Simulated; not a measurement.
Relaxed LaNbO₄ (space group I4_1/a):

```
CELL_PARAMETERS angstrom
     -2.66349     2.66349     5.65752
      2.66349    -2.66349     5.65752
      2.66349     2.66349    -5.65752
ATOMIC_POSITIONS crystal
  La 0.00000 0.00000 0.00000
  La 0.75000 0.25000 0.50000
  Nb 0.50000 0.50000 0.00000
  Nb 0.25000 0.75000 0.50000
  O  0.65172 0.58024 0.40942
  O  0.33024 0.42082 0.42852
  O  0.17082 0.24230 0.59058
  O  0.99230 0.90172 0.57148
  O  0.09828 0.66976 0.09058
  O  0.41976 0.82918 0.07148
  O  0.57918 0.00770 0.90942
  O  0.75770 0.34828 0.92852
```

A phonon eigenvector at Γ is frozen into this cell: atom i moves by Q times the vector below, so Q is the largest atomic displacement, in Å. The cell is held.

```csv
atom,x,y,z
O5,0.521,-0.766,-0.377
O6,-0.766,-0.521,0.377
O7,-0.521,0.766,-0.377
O8,0.766,0.521,0.377
O9,0.521,-0.766,-0.377
O10,-0.766,-0.521,0.377
O11,-0.521,0.766,-0.377
O12,0.766,0.521,0.377
```

Atoms not listed stay in place.

Level of theory: LDA (plane waves to 420 eV, PAW, scalar-relativistic). k mesh 7×7×7 (Γ-centred), Fermi-Dirac smearing 0.05 eV. Energies are smeared free energies. LaNbO4 is run without spin polarisation. LaNbO4 was relaxed with its symmetry unable to fall. This is one of several known forms of LaNbO4; the measured ambient cells at hand have space group No. 15. ΔE is measured from the undisplaced structure.

| Q (Å) | ΔE (meV/cell) |
|---|---|
| -0.180 | 455 |
| -0.150 | 316 |
| -0.120 | withheld |
| -0.090 | 113 |
| -0.060 | 50 |
| -0.030 | 13 |
| 0.000 | 0 |
| 0.030 | 13 |
| 0.060 | 50 |
| 0.090 | 113 |
| 0.120 | withheld |
| 0.150 | 316 |
| 0.180 | 455 |

Task: Fit an even polynomial form (powers 2, 4) to the given rows and predict ΔE at Q = 0.120.

Result: Least squares on the 11 given rows: ΔE = (13980)·Q² + (2264)·Q⁴, in meV/cell with Q in Å; root-mean-square residual 0.3 meV/cell. At 0.120 the fit gives 202 meV/cell; the calculation gives 202 meV/cell, the same to the digits shown. The quadratic term alone would give 201 meV/cell.

(For displaced atoms, the force is minus the slope of the energy, and its curvature is a force constant, which sets phonon frequencies.)
